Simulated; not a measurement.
Au:
```yaml
crystal:
  lattice:
    - [4.47463, 0.00000, 0.00000]
    - [-2.23732, 3.87515, 0.00000]
    - [0.00000, 0.00000, 26.00000]
  atoms:
    - { symbol: Au, position: [0.33333, 0.66667, 0.50000] }
    - { symbol: Au, position: [0.66667, 0.33333, 0.50000] }
```
The layer is periodic in x and y and isolated along z.

Relaxed with PBE. Special points in fractions of this cell's reciprocal vectors: Γ (0.000, 0.000, 0.000); M (0.500, 0.000, 0.000); K (0.333, 0.333, 0.000).

Q: List the band energies nearest the Fermi level at these points for the unnamed program at the PBE level (PAW).

A: In eV from the Fermi level; about four levels below and three above (degenerate sets whole), none deeper than 8.9 eV; … stands for higher levels left out; points with the same levels are listed once.

| k | below | above |
|---|---|---|
| Γ | -2.40 -1.48 -1.48 -1.39 | 2.48 5.63 … |
| M | -1.85 -1.20 -1.10 -0.38 | 0.28 4.71 … |
| K | -1.08 -0.23 -0.06 -0.06 | 2.23 … |

Space group P6/mmm (flat honeycomb-type). The layer was typed in or built on a layer type; whether it exists free-standing was not checked. It is flat by the symmetry kept. The cell was relaxed with PBE under the symmetry of its start; whether a distortion lowers the energy is not shown. Spin–orbit coupling is left out wherever it is not named.

Potentials: the later of the program's two PAW sets.
